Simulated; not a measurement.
**Ta₂GeN: computed property card**

Ta2GeN:
```yaml
crystal:
  lattice:
    - [3.22611, 0.00000, 0.00000]
    - [-1.61305, 2.79389, 0.00000]
    - [0.00000, 0.00000, 12.16633]
  atoms:
    - { symbol: Ge, position: [0.33333, 0.66667, 0.75000] }
    - { symbol: Ge, position: [0.66667, 0.33333, 0.25000] }
    - { symbol: Ta, position: [0.33333, 0.66667, 0.09162] }
    - { symbol: Ta, position: [0.66667, 0.33333, 0.59162] }
    - { symbol: Ta, position: [0.66667, 0.33333, 0.90838] }
    - { symbol: Ta, position: [0.33333, 0.66667, 0.40838] }
    - { symbol: N, position: [0.00000, 0.00000, 0.00000] }
    - { symbol: N, position: [0.00000, 0.00000, 0.50000] }
```

Space group P6_3/mmc (No. 194); conventional cell a = 3.2261 Å, b = 3.2261 Å, c = 12.1663 Å, α = 90.00°, β = 90.00°, γ = 120.00°.

Method: DFT-PBEsol with PAW potentials. Geometry: relaxed at this level of theory. Other levels are named where they apply.

### Cell and energy

| Quantity | Value |
|---|---|
| Volume per atom | 13.71 Å³ |
| Density | 13.58 g/cm³ |
| Formation energy from the elements (no fitted shifts) | -0.66 eV/atom |

### Electronic structure

| Item | Result |
|---|---|
| Electronic character | metallic (no gap) |
| Density of states at the Fermi level | 0.36 states/eV per atom (mean over ±0.08 eV) |
| Gap with spin–orbit coupling | none (metallic) |

### Mechanics

| Quantity | Result |
|---|---|
| Bulk modulus (Birch–Murnaghan fit) | 230 GPa |
| Pressure derivative B′ | 4.7 |
| Elastic constants (relaxed ions, GPa) | C11 = 286, C12 = 196, C13 = 198, C33 = 332, C44 = 166 |
| Mechanical stability | stable (all eigenvalues of C positive) |
| Hill bulk and shear moduli | 232 and 82.0 GPa |
| Young's modulus | 220 GPa |
| Poisson's ratio | 0.34 |
| Debye temperature from the elastic constants | 343 K |

The start of the workflow was typed in or built on a structure type; neither database checked (COD, Materials Project) lists it. Whether it is the stable phase at ambient conditions was not checked. The PBEsol relaxation kept the symmetry of its start; whether a distortion lowers the energy is not shown. The run is not spin-polarised. As this level gives no gap, shear constants depend on the k-mesh and smearing (Fermi–Dirac, 0.1 eV here). The references are the lowest solids computed at this level, not always the standard phases (solids in place of the gases). Spin–orbit coupling is left out wherever it is not named.

Potentials: the earlier of the program's two PAW sets. The files were generated under PBE; for other functionals the program regenerates the frozen cores, and for LDA and PBEsol the local potential too.
